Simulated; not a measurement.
As2Se3:
```
CELL_PARAMETERS angstrom
      4.51480     0.00000     0.00000
      0.00000    10.99777     0.00000
     -4.45474     0.00000    12.10569
ATOMIC_POSITIONS crystal
  As 0.33277 0.19305 0.26350
  As 0.66723 0.80695 0.73650
  As 0.66723 0.69305 0.23650
  As 0.33277 0.30695 0.76350
  As 0.05683 0.31763 0.48229
  As 0.94317 0.68237 0.51771
  As 0.94317 0.81763 0.01771
  As 0.05683 0.18237 0.98229
  Se 0.82747 0.12577 0.40390
  Se 0.17253 0.87423 0.59610
  Se 0.17253 0.62577 0.09610
  Se 0.82747 0.37423 0.90390
  Se 0.26515 0.38796 0.34002
  Se 0.73485 0.61204 0.65998
  Se 0.73485 0.88796 0.15998
  Se 0.26515 0.11204 0.84002
  Se 0.50690 0.28529 0.12036
  Se 0.49310 0.71471 0.87964
  Se 0.49310 0.78529 0.37964
  Se 0.50690 0.21471 0.62036
```

Relaxed with PBE. Special points in fractions of this cell's reciprocal vectors: Γ (0.000, 0.000, 0.000); Z (0.000, 0.500, 0.000); D (0.000, 0.500, 0.500); B (0.000, 0.000, 0.500); A (-0.500, 0.000, 0.500); E (-0.500, 0.500, 0.500); C2 (-0.500, 0.500, 0.000); Y2 (-0.500, 0.000, 0.000).

Task: List the band energies nearest the valence-band maximum at these points for DFT-PBE with PAW potentials.

Result: In eV from the valence-band maximum; about four levels below and three above (degenerate sets whole), none deeper than 8.9 eV; points with the same levels are listed once.

| k | below | above |
|---|---|---|
| Γ | -0.43 -0.27 -0.26 -0.14 | 1.52 1.92 1.98 |
| Z | -0.41 -0.41 -0.26 -0.26 | 1.63 1.63 2.09 2.09 |
| D | -0.27 -0.27 -0.22 -0.22 | 1.70 1.70 2.03 2.03 |
| B | -0.23 -0.23 -0.14 -0.14 | 1.64 1.64 2.10 2.10 |
| A | -0.58 -0.58 -0.35 -0.35 | 2.19 2.19 2.66 2.66 |
| E | -0.47 -0.47 -0.43 -0.43 | 2.23 2.23 2.41 2.41 |
| C2 | -0.22 -0.22 -0.05 -0.05 | 2.20 2.20 2.28 2.28 |
| Y2 | -0.22 -0.20 -0.10 -0.01 | 2.03 2.23 2.28 |

Space group P2_1/c. The workflow started from a Materials Project entry (that database holds measured and hypothetical structures alike); the Crystallography Open Database files this formula in space group No. 14, but the cells were not matched. Its standing as an ambient phase is unchecked. The PBE relaxation kept the symmetry of its start; its stability against distortions is not shown here. The volume lies over 15 % above that of the usual cell of this phase: another minimum, or an error of the functional. A crystal of weakly bound layers computed without a dispersion correction: the cell and the soft elastic constants depend strongly on that. Scalar-relativistic: spin–orbit coupling is off unless named, which matters more the heavier the elements.

Potentials: the later of the program's two PAW sets.
